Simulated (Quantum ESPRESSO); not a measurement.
```
SiO2
1.0
    4.45493    -2.43793     0.00000
    4.45493     2.43793     0.00000
   -3.35898     0.00000     8.04757
O Si
8 4
Cartesian
  1.59838  -0.60899   2.48485
  3.95250   0.60899   5.56272
  5.63199  -0.60899   1.53894
 -0.08110   0.60899   6.50863
  1.93570   2.21827   6.03568
  3.61519  -2.21827   2.01189
  0.54798   1.21897   4.02378
  2.22747  -1.21897   0.00000
  0.62036   0.67301   2.52026
  4.93052  -0.67301   5.52731
  6.61001   0.67301   1.50353
 -1.05913  -0.67301   6.54404
```

The geometry is that of Materials Project entry mp-557837, symmetrised and not relaxed again.

**Question.** What does LDA (Quantum ESPRESSO, PseudoDojo norm-conserving, 84 Ry, without SOC) give for the electronic structure near the Fermi level?

**Answer.** The LDA gap is direct, 5.62 eV at Γ. 

This is not the ordinary phase of the substance.
